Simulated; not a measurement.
ZnO (NiAs type, P6_3/mmc) at seven volumes, PBEsol (plane waves, PAW), shape and atoms relaxed at each. One row is withheld.

```csv
V (Å³/atom),P (GPa),gap on the k-mesh (eV)
8.942,21.04,1.16
9.237,12.85,0.99
9.532,?,?
9.826,0.00,0.68
10.121,-5.00,0.54
10.416,-9.24,0.42
10.711,-12.84,0.30
```

### Question
Fit the shown pressures and predict the withheld one.

### Answer
P = (3/2)B₀(x^(7/2) − x^(5/2))[1 + (3/4)(B′ − 4)(x − 1)] with x = (V₀/V)^(2/3). Least squares on the six rows gives V₀ = 9.826 Å³/atom, B₀ = 181 GPa, B′ = 4.47. At V = 9.532, x = 1.0205 and P = 5.88 GPa. The run itself gave 5.90 GPa.

### Question
Do the same for the gap.

### Answer
A parabola in y = ln(V/V₀) gives E_g = 0.68 + (-4.7)y + (4)y² eV; at y = -0.0304 that is 0.83 eV. The run gave 0.83 eV.

The start of the workflow was typed in or built on a structure type; the Crystallography Open Database copy checked does not list it. It is not the phase usual at ambient conditions (space group No. 186). Symmetry was held in the PBEsol relaxation; of distortions, only those at the zone centre were tested.

Potentials: the later of the program's two PAW sets.
